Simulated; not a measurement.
# Energy landscape of PbSe

4 relaxations of PbSe ended in 3 distinct structures. Method: r2SCAN+rVV10 (plane waves to 500 eV, PAW, scalar-relativistic).

```tsv
#	space group	Pearson	type	E − E(lowest) (eV/atom)	V (Å³/atom)	gap (eV, no SOC)	coordination	runs ending here
1	Fm-3m	cF8	rock salt type	0.000	28.94	0.57	Pb 6 (octahedral), Se 6 (octahedral)	1
2	Cmcm	oS8	–	0.035	28.40	1.17	–	2
3	I4/mmm	tI8	–	0.094	30.90	0.74	–	1
```

Coordination numbers (neighbours up to the widest gap in distance over summed covalent radii, below 1.35; n+m marks a second, longer set; metal–metal contacts left out). Fm-3m, cF8, rock salt type is the lowest of the structures calculated here.

Space group Fm-3m (No. 225); a = b = c = 6.140 Å, α = β = γ = 90.00°

```csv
atom,site,symmetry,x,y,z
Pb,4b,m-3m,0.5000,0.5000,0.5000
Se,4a,m-3m,0.0000,0.0000,0.0000
```
(The calculation used a cell of 2 atoms; values per cell refer to that cell.)

Each run could gain symmetry but not lose that of its start, so entries can be saddle points. From databases, or of a type measured for this composition: Fm-3m, cF8, rock salt type; the others are generated cells (placed on structure types, drawn at random, substituted or restacked) that were not matched to a known phase here. Energies are at zero temperature and pressure, without zero-point motion. No spin polarisation in the result. Spin-orbit coupling is missing; with elements this heavy it can move band edges by tenths of an eV or more.
